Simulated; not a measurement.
## SnSe: Electric field gradients

The cell is a Materials Project structure (computed, not necessarily an observed phase), atoms as given.

Space group Pnma (No. 62); a = 11.6645, b = 4.1263, c = 4.7009 Å.

```
site  Wyckoff  site symmetry       x       y       z
  Sn       4c            .m.  0.6188  0.7500  0.3766
  Se       4c            .m.  0.1486  0.2500  0.5092
```

One atom of each set is listed.

The numbers come from a DFT calculation (PBE, plane waves and PAW, scalar-relativistic, 420 eV cutoff, Γ-centred 3×8×7 k-points, Fermi–Dirac smearing 0.01 eV).

Conventions: |V_zz| ≥ |V_yy| ≥ |V_xx|, η = (V_xx − V_yy)/V_zz, C_Q = eQV_zz/h.

| site | atoms | first shell | V_zz (10²¹ V/m²) | η | C_Q (MHz) |
| --- | --- | --- | --- | --- | --- |
| Sn | 4 | 3 Se at 2.77 Å | -10.70 | 0.36 | – |
| Se | 4 | 3 Sn at 2.77 Å | -7.92 | 0.06 | – |

At Sn V_zz stands upright on the plane through its three neighbours (within 10°).

Sn, Se have no stable isotope with a ground-state quadrupole moment in the table, so no C_Q is given.

Without spin–orbit coupling (the program notes it for Sn) the gradients can shift by some per cent, and by up to a factor of two, as the program warns.

The run behind this (8 atoms in its input) needed 1.7 min (wall time) on one thread of Arm Neoverse N1, with a peak memory of 0.76 GiB. The command was `dft run input.yaml --threads 1 --pin off --max-ram 3072MiB --backend cpu --events-out ev --progress --plain --runs-dir out`. The host was shared, so the time is rough. The program was a development build.
